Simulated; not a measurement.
A starting guess for BC5:

```xyz
6
Lattice="2.5600 0.0000 0.0000 -1.2800 2.2170 0.0000 0.0000 0.0000 6.3734" Properties=species:S:1:pos:R:3 pbc="T T T"
B      0.0000     0.0000     0.0000
C      0.0000     1.4780     0.7335
C      0.0000     1.4780     2.2785
C      1.2800     0.7390     2.7285
C      1.2800     0.7390     4.2734
C      0.0000     0.0000     4.7234
```

Q: What pressure and largest force component does DFT-PBE with PAW potentials find here?

A: -1.0 GPa and 2.75 eV/Å.

Q: Cell and atoms are relaxed under the start's symmetry. What changes?

A: The volume shrinks by 0.4 % and the energy changes by -31 meV/atom; space group P3m1. Structure at the end of this first relaxation, on a coarse k-mesh:
```xyz
6
Lattice="2.5501 0.0000 0.0000 -1.2751 2.2085 0.0000 0.0000 0.0000 6.3979" Properties=species:S:1:pos:R:3 pbc="T T T"
B      0.0000     0.0000     0.0196
C      0.0000     1.4723     0.7148
C      0.0000     1.4723     2.2135
C      1.2751     0.7362     2.7461
C      1.2751     0.7362     4.2956
C      0.0000     0.0000     4.8043
```

The start of the workflow was typed in or built on a structure type; the Crystallography Open Database copy checked does not list it. Its standing as an ambient phase is unchecked. Symmetry was held in the PBE relaxation; whether a distortion lowers the energy is not shown. Its formation energy is positive at this level, so the cell may be metastable or incomplete.

Potentials: the earlier of the program's two PAW sets.
